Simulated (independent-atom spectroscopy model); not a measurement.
# Li₅Sn₂: photoelectron survey

Material: Li₅Sn₂, density 3.513 g/cm³ (from a cell in the Crystallography Open Database). Simulated survey. Each area is atoms × Dirac-Hartree-Slater cross section × dipole angular factor (unpolarised light) × TPP-2M mean free path, with flat transmission and tabulated elemental binding energies, so there are no chemical shifts. The TPP-2M gap parameter is set to 0, which shortens the paths if the solid is an insulator. Listed are full shells bound by more than 14 eV, with kinetic energy above 150 eV and area above 1 % of the strongest (a doublet is listed only if both partners pass the cuts on binding and kinetic energy, and then whole if its stronger partner passes 1 %); Auger lines and the 2s levels of N, O and F are left out, and shallow levels are bands in real solids.

Conditions: photon energy 1486.7 eV, 54.7° between source and analyser.

| binding energy (eV) | assignment | relative intensity |
| --- | --- | --- |
| 23.9 | Sn 4d5/2 | 14.6 |
| 24.9 | Sn 4d3/2 | 10.2 |
| 54.7 | Li 1s | 1.3 |
| 83.6 | Sn 4p | 23.7 |
| 137.1 | Sn 4s | 6.9 |
| 484.9 | Sn 3d5/2 | 100.0 |
| 493.2 | Sn 3d3/2 | 68.7 |
| 714.6 | Sn 3p3/2 | 53.4 |
| 756.5 | Sn 3p1/2 | 25.0 |
| 884.7 | Sn 3s | 15.7 |
